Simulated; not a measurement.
Input:

Input:
```yaml
crystal:
  lattice:
    - [5.5335606285, 0.0, 0.0]
    - [0.0, 5.5335606285, 0.0]
    - [0.0, 0.0, 3.948485534]
  atoms:
    - { symbol: H, position: [0.0, 0.8447131451, 0.8467694094] }
    - { symbol: H, position: [0.6552868549, 0.5, 0.8467694094] }
    - { symbol: H, position: [0.0, 0.1552868549, 0.8467694094] }
    - { symbol: H, position: [0.3447131451, 0.5, 0.8467694094] }
    - { symbol: H, position: [0.5, 0.6552868549, 0.1532305906] }
    - { symbol: H, position: [0.1552868549, 0.0, 0.1532305906] }
    - { symbol: H, position: [0.5, 0.3447131451, 0.1532305906] }
    - { symbol: H, position: [0.8447131451, 0.0, 0.1532305906] }
    - { symbol: Br, position: [0.0, 0.5, 0.530858733] }
    - { symbol: Br, position: [0.5, 0.0, 0.469141267] }
    - { symbol: N, position: [0.0, 0.0, 0.0] }
    - { symbol: N, position: [0.5, 0.5, 0.0] }
kpoints:
  mp_grid: { grid: [5, 5, 7] }
  band_path:
    path:
      - [[0.0, 0.0, 0.0], [0.0, 0.5, 0.0], [0.5, 0.5, 0.0], [0.0, 0.0, 0.0], [0.0, 0.0, 0.5], [0.0, 0.5, 0.5], [0.5, 0.5, 0.5], [0.0, 0.0, 0.5]]  # Γ-X-M-Γ-Z-R-A-Z
      - [[0.0, 0.5, 0.0], [0.0, 0.5, 0.5]]  # X-R
      - [[0.5, 0.5, 0.0], [0.5, 0.5, 0.5]]  # M-A
      - [VBM, CBM]
    npoints: 12
basis: { xc_grid: 2 }
hamiltonian:
  xc: lda
  pseudopotentials: { kind: paw }
scf:
  n_extra_bands: 24
  convergence: { dr2_threshold: 0.0000000001 }
  occupations: { method: fixed }
checkpoint: { write: static.run }
output:
  forces: true
  stress: true
  eigenvalues: true
  cutoff_correction: 700 eV
  dos:
    e_range: [-15.0, 12.0]
    de: 0.05
    nscf_kmesh: { grid: [8, 8, 11] }
    projected: { site_lists: { cell: [Br, H, N] } }
```

Output (shortened):

```
Pseudopotential: H, paw, valence charge 1
Pseudopotential: Br, paw, valence charge 7
Pseudopotential: N, paw, valence charge 5
Functional definition: SPW92
Crystal: 12 atoms, lattice volume = 120.904 Å³
Basis set: ecut = 420 eV, 2377 PW (Γ), exchange–correlation on 80×80×54 points (8 copies of the dense FFT grid, shifted against one another)
Bands: 40, of which v1, the nominal top of the filled ones, is band 16 counted from 1 (15 counted from 0)
Symmetry: 16 space group operations
Space group: P4/nmm (ITA 129), of the structure as read, at distance tolerance 4.9e-5 Å
k-points: 24 of 175
SCF iter   1: F=—  HF=-6267.333446 eV  |F-HF|=—  |Δ(HF+E_count)|=         —  Δρ=7.73e-3  dr2=3.83e-2  ethr=1.77e-3  ⟨swp⟩=5.2  Hψ=3687  notcnv=0  defer=520
preconditioner: auto → Resta (q_TF=auto, 2.186 Å⁻¹)
SCF iter   2: F=—  HF=-6267.325213 eV  |F-HF|=—  |Δ(HF+E_count)|=   8.23e-3  Δρ=3.40e-3  dr2=9.09e-3  ethr=1.20e-4  ⟨swp⟩=2.4  Hψ=1344  notcnv=0  defer=527
SCF iter   3: F=—  HF=-6267.323145 eV  |F-HF|=—  |Δ(HF+E_count)|=   2.07e-3  Δρ=1.39e-3  dr2=1.74e-3  ethr=2.84e-5  ⟨swp⟩=2.0  Hψ=858  notcnv=0  defer=527
SCF iter   4: F=—  HF=-6267.322727 eV  |F-HF|=—  |Δ(HF+E_count)|=   4.19e-4  Δρ=1.71e-4  dr2=1.97e-5  ethr=5.42e-6  ⟨swp⟩=2.0  Hψ=898  notcnv=0  defer=526
SCF iter   5: F=—  HF=-6267.322744 eV  |F-HF|=—  |Δ(HF+E_count)|=   1.68e-5  Δρ=3.74e-5  dr2=1.21e-6  ethr=6.15e-8  ⟨swp⟩=2.5  Hψ=844  notcnv=0  defer=489
SCF iter   6: F=—  HF=-6267.322743 eV  |F-HF|=—  |Δ(HF+E_count)|=   4.65e-7  Δρ=6.86e-6  dr2=4.10e-8  ethr=3.79e-9  ⟨swp⟩=2.5  Hψ=959  notcnv=0  defer=430
SCF iter   7: F=—  HF=-6267.322743 eV  |F-HF|=—  |Δ(HF+E_count)|=   8.47e-9  Δρ=8.90e-7  dr2=6.65e-10  ethr=1.28e-10  ⟨swp⟩=2.0  Hψ=879  notcnv=0  defer=430
SCF iter   8: F=-6267.322743 eV  HF=-6267.322743 eV  |F-HF|=0.00e0  |Δ(HF+E_count)|=  4.68e-10  Δρ=1.57e-7  dr2=2.04e-11  ethr=1.00e-12  ⟨swp⟩=14.8  Hψ=7453  notcnv=0
SCF 1 converged in 8 iterations: F = -6267.322743 eV  dr2 = 2.04e-11
NSCF: frozen V_eff on 40 k-points
NSCF: frozen V_eff on 40 k-points
NSCF: frozen V_eff on 40 k-points
NSCF: frozen V_eff on 40 k-points
NSCF: frozen V_eff on 15 k-points
NSCF: frozen V_eff on 8 k-points
NSCF: frozen V_eff on 5 k-points
NSCF: frozen V_eff on 5 k-points
NSCF: frozen V_eff on 5 k-points
NSCF: frozen V_eff on 5 k-points
NSCF: frozen V_eff on 124 k-points
NSCF: frozen V_eff on 90 k-points
SCF converged after 8 iterations
Free energy (F): -6267.322743 eV
Harris-Foulkes:  -6267.322743 eV  (|F-HF|=0.00e0)
Internal energy: -6267.322743 eV  (E = F + TS)
E sigma→0 (E₀):  -6267.322743 eV
Estimated correction to a cutoff of 700 eV: -0.043553 eV
Fermi energy:    1.129186 eV
--- Per-component energies (eV) ---
  E_band       = -177.241218
  E_kinetic    = 639.030247
  E_local      = -1227.732338  (includes V_loc(G=0)·N_el)
  E_nonlocal   = 251.525418
  E_hartree    = 341.227560
  E_xc         = -709.703396
  E_vxc        = -450.879488  (∫ρ·V_xc dr)
  E_paw        = -4563.480995  (= ΣΔE_a)
  E_vpaw       = -71.631192  (= ΣTr[D̂ρ^β])
  E_aug_tail   = -0.008890  (compensation charges beyond the density's cutoff)
  E_ewald      = -998.753460
  E_core_change = 0.573111  (= ΣΔE_core)
  E_smearing   =  0.000000  (= −TS)
  E_closure    =  0.000000  (closes the sum)
  Σ components = -6267.322743   (vs F -6267.322743, Δ=0.00e0)
  [band-id]    e_kinetic+e_local+e_nonlocal+2·e_hartree+e_vxc+e_vpaw+e_augmentation_tail = -177.241122   (vs E_band -177.241218, Δ=9.62e-5)
--- Forces (eV/Å), atoms counted from 1 ---
  atom   1  H      0.00000000     0.00037043     0.00166997
  atom   2  H     -0.00037043     0.00000000     0.00166997
  atom   3  H      0.00000000    -0.00037043     0.00166997
  atom   4  H      0.00037043     0.00000000     0.00166997
  atom   5  H      0.00000000    -0.00037043    -0.00166997
  atom   6  H     -0.00037043     0.00000000    -0.00166997
  atom   7  H      0.00000000     0.00037043    -0.00166997
  atom   8  H      0.00037043     0.00000000    -0.00166997
  atom   9  Br     0.00000000     0.00000000    -0.00096474
  atom  10  Br     0.00000000     0.00000000     0.00096474
  atom  11  N      0.00000000     0.00000000     0.00000000
  atom  12  N      0.00000000     0.00000000     0.00000000
  max |Σ_I F_I| component: 4.34e-19 eV/Å
--- Stress (GPa, compression-positive) ---
        0.008324       0.000000       0.000000
        0.000000       0.008324       0.000000
        0.000000       0.000000      -0.010433
  P = ⅓ Tr σ = 0.0021 GPa (0.021 kbar)
--- Band table (eV; the first three rows and the last of 24) ---
  k-point 0: bands = ["-16.3067", "-16.0639", "-11.6315", "-11.5324", "-6.2981", "-6.2981", "-5.7776", "-5.7776", "-5.6919", "-5.4837", "0.1568", "0.1568", "1.1038", "1.1038", "1.1044", "1.1292", "5.5585", "6.6632", "7.8207", "7.8771", "7.9327", "9.3036", …
  k-point 1: bands = ["-16.2821", "-16.0519", "-11.6730", "-11.4806", "-6.2546", "-6.2546", "-5.7594", "-5.7594", "-5.7177", "-5.5711", "0.0436", "0.0436", "0.5999", "0.7932", "1.0750", "1.0750", "6.0625", "6.9979", "8.0681", "8.4524", "8.5413", "9.2573", …
  k-point 2: bands = ["-16.2251", "-16.0245", "-11.7386", "-11.3940", "-6.1507", "-6.1507", "-5.7627", "-5.7612", "-5.7204", "-5.7204", "-0.2177", "-0.2076", "-0.2076", "0.0972", "1.0024", "1.0024", "7.0996", "7.8727", "8.6394", "9.2175", "9.2175", "9.5864", …
  k-point 23: bands = ["-16.0877", "-16.0708", "-11.5876", "-11.5435", "-6.2397", "-6.2157", "-6.1557", "-6.1147", "-5.5721", "-5.5285", "0.0303", "0.0472", "0.1633", "0.2197", "0.8923", "1.0287", "7.1308", "7.1469", "7.7978", "8.1015", "9.1274", "9.2541", …
```

Cost: about 60 core-seconds (a rough figure) on shared cores.

The first step of the workflow began from a Materials Project structure, measured or hypothetical; the Crystallography Open Database files this formula in space group No. 129, but the cells were not matched. Whether it is the stable phase at ambient conditions was not checked. The LDA relaxation kept the symmetry of its start; phonons on a q-mesh show no instability. The crystal is ammonium bromide, an ionic salt of NH₄⁺ and Br⁻, computed without a dispersion correction. Spin–orbit coupling is left out wherever it is not named.

Potentials: the later of the program's two PAW sets.

The program is a plane-wave DFT code.
